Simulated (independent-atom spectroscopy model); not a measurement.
X-ray reflectivity of MgO / Si

Model calculation of the specular X-ray reflectivity by Parratt recursion with Névot-Croce roughness and Henke factors; no beam divergence or background; θ is the grazing angle of incidence, not 2θ. Photon energy 8047.8 eV; layers from the top.

```csv
layer,density (g/cm³),thickness (nm),roughness of its top (nm)
MgO,3.31,2.08,0.52
Si,2.33,substrate,0.48
```

(θ (°), log₁₀ R): (0.100, -0.01), (0.150, -0.01), (0.200, -0.03), (0.250, -0.79), (0.300, -1.30), (0.350, -1.63), (0.400, -1.88), (0.450, -2.08), (0.500, -2.26), (0.550, -2.42), (0.600, -2.56), (0.650, -2.69), (0.700, -2.82), (0.750, -2.93), (0.800, -3.05), (0.850, -3.16), (0.900, -3.27), (0.950, -3.38), (1.000, -3.48), (1.050, -3.59), (1.100, -3.70), (1.150, -3.81), (1.200, -3.92), (1.250, -4.03), (1.300, -4.14), (1.350, -4.26), (1.400, -4.38), (1.450, -4.50), (1.500, -4.62), (1.550, -4.75), (1.600, -4.87), (1.650, -5.01), (1.700, -5.14), (1.750, -5.28), (1.800, -5.42), (1.850, -5.56), (1.900, -5.70), (1.950, -5.84), (2.000, -5.97), (2.050, -6.09), (2.100, -6.21), (2.150, -6.30), (2.200, -6.38), (2.250, -6.45), (2.300, -6.51), (2.350, -6.55), (2.400, -6.59), (2.450, -6.63), (2.500, -6.67), (2.550, -6.72), (2.600, -6.76), (2.650, -6.81), (2.700, -6.86), (2.750, -6.92), (2.800, -6.98), (2.850, -7.05), (2.900, -7.12), (2.950, -7.20), (3.000, -7.28), (3.050, -7.36)

The reflectivity stays below one half from 0.25° on. Away from its ends the grid shows no minima deeper than 0.02 in log₁₀ R, and log₁₀ R is -7.4 at 3.05°.
